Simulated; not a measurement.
KNbO3 (cubic perovskite, Pm-3m) at seven volumes, the unnamed program at the r²SCAN level (PAW), scaled uniformly. One row is withheld.

```csv
V (Å³/atom),P (GPa)
11.615,22.69
11.998,?
12.381,6.37
12.764,0.00
13.147,-5.40
13.530,-9.98
13.912,-13.87
```

Problem. Fit the shown pressures and predict the withheld one.

Solution. P = (3/2)B₀(x^(7/2) − x^(5/2))[1 + (3/4)(B′ − 4)(x − 1)] with x = (V₀/V)^(2/3). Least squares on the six rows gives V₀ = 12.764 Å³/atom, B₀ = 195 GPa, B′ = 4.44. At V = 11.998, x = 1.0421 and P = 13.85 GPa. The run itself gave 13.86 GPa.

This is a known high-temperature phase of the composition, computed here at zero pressure and temperature. The cell was relaxed with r²SCAN under the symmetry of its start. At this level the phase is dynamically unstable (imaginary phonons). The run is not spin-polarised.

Potentials: the later of the program's two PAW sets.
